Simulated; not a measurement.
A starting guess for Si:

```yaml
crystal:
  lattice:
    - [3.79389, 0.00000, 0.00000]
    - [-1.89695, 3.28561, 0.00000]
    - [0.00000, 0.00000, 4.17025]
  atoms:
    - { symbol: Si, position: [0.47000, 0.00000, 0.33333] }
    - { symbol: Si, position: [0.00000, 0.47000, 0.66667] }
    - { symbol: Si, position: [0.53000, 0.53000, 0.00000] }
```

**Question.** What pressure and largest force component does r²SCAN (plane waves, PAW) find here?

**Answer.** 3.7 GPa and 0.31 eV/Å.

**Question.** Cell and atoms are relaxed under the start's symmetry. What changes?

**Answer.** The volume grows by 3.9 % and the energy changes by -34 meV/atom; space group P6_422 (from P3_121). Structure at the end of this first relaxation, on a coarse k-mesh:
```yaml
crystal:
  lattice:
    - [3.89065, 0.00000, 0.00000]
    - [-1.94532, 3.36940, 0.00000]
    - [0.00000, 0.00000, 4.11957]
  atoms:
    - { symbol: Si, position: [0.50000, 0.00000, 0.33333] }
    - { symbol: Si, position: [0.00000, 0.50000, 0.66667] }
    - { symbol: Si, position: [0.50000, 0.50000, 0.00000] }
```

The start of the workflow was typed in or built on a structure type; neither database checked (COD, Materials Project) lists it. It is not the phase usual at ambient conditions (space group No. 227). The r²SCAN relaxation kept the symmetry of its start; its stability against distortions is not shown here.

Potentials: the later of the program's two PAW sets.
